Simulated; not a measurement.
ZrMo2:
```xyz
6
Lattice="0.0000 3.8055 3.8055 3.8055 0.0000 3.8055 3.8055 3.8055 0.0000" Properties=species:S:1:pos:R:3 pbc="T T T"
Zr     5.7083     5.7083     5.7083
Zr     3.8055     3.8055     3.8055
Mo     2.8542     0.9514     2.8542
Mo     0.9514     0.9514     0.9514
Mo     0.9514     2.8542     2.8542
Mo     2.8542     2.8542     0.9514
```

This is the PBE-relaxed structure.

Task: All from PBE in a plane-wave PAW code, unless another level is named. Estimate the density of states at the Fermi level.

Result: 0.55 states/eV per atom (mean over ±0.08 eV).

Task: Next, the formation energy from the elements (no fitted shifts)?

Result: -0.14 eV/atom.

Space group Fd-3m (cubic Laves (MgCu2 type)). The first step of the workflow began from a Materials Project structure, measured or hypothetical; the Crystallography Open Database files this formula in space group No. 227, but the cells were not matched. Its standing as an ambient phase is unchecked. The cell was relaxed with PBE under the symmetry of its start; its stability against distortions is not shown here. The run is not spin-polarised. The references are the lowest solids computed at this level, not always the standard phases. Spin–orbit coupling is left out wherever it is not named.

Potentials: the later of the program's two PAW sets.
